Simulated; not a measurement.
The cell whose phonons are given is a generated cell of Zr: the first start was made by placing the elements on the sites of a structure type, and the end was not matched to a known phase here, so it may be hypothetical. Known forms of Zr include space group No. 194.

Phonons of a relaxed structure of Zr by density-functional perturbation theory (low response-accuracy setting, no LO–TO term) at Γ and zone-boundary points with q components 0 or ½ of the primitive reciprocal vectors. These are r2SCAN (plane waves to 500 eV, PAW, scalar-relativistic) values and carry that method's errors. Γ-centred k-mesh 20×20×20, Fermi–Dirac smearing 0.05 eV. The values are rounded to 5 cm⁻¹; in metals and narrow-gap cells they move by 10 % and more with mesh and smearing.

```yaml
crystal:
  lattice:
    - [-1.89282, 1.89282, 1.60327]
    - [1.89282, -1.89282, 1.60327]
    - [1.89282, 1.89282, -1.60327]
  atoms:
    - { symbol: Zr, position: [0.50000, 0.50000, 0.00000] }
```

Space group I4/mmm (No. 139), AFLOW prototype A_tI2_139_a (A_a).

| q | wavenumbers (cm⁻¹; i marks imaginary) |
|---|---|
| Γ | 0 (×3) |
| N (½, 0, 0) | 55i, 95, 130 |
| X (½, ½, 0) | 65i, 55, 70 |
| M (½, ½, ½) | 165, 170 (×2) |

It is dynamically unstable: imaginary modes at N (½, 0, 0) (55i cm⁻¹), X (½, ½, 0) (65i cm⁻¹).

Following the mode at X (½, ½, 0): The pattern moves Zr by 1.00 (largest amplitude of each element, relative to the largest of all) and lowers the symmetry to Cmcm (No. 63) in a cell of 2 atoms. On relaxation it does not go back: it reaches P6₃/mmc (No. 194), hcp (Mg type), 0.09 eV/atom below the parent; volume +2.3 %.

```cif
data_Zr2
_chemical_formula_sum 'Zr2'
_space_group_name_H-M_alt 'P63/mmc'
_space_group_IT_number 194
_space_group_name_Hall '-P 6c 2c'
_cell_length_a 3.24616
_cell_length_b 3.24616
_cell_length_c 5.15110
_cell_angle_alpha 90.000
_cell_angle_beta 90.000
_cell_angle_gamma 120.000
loop_
_atom_site_label
_atom_site_type_symbol
_atom_site_symmetry_multiplicity
_atom_site_Wyckoff_symbol
_atom_site_fract_x
_atom_site_fract_y
_atom_site_fract_z
_atom_site_occupancy
Zr1 Zr 2 d 0.66667 0.33333 0.25000 1
```

No spin polarisation in the result.
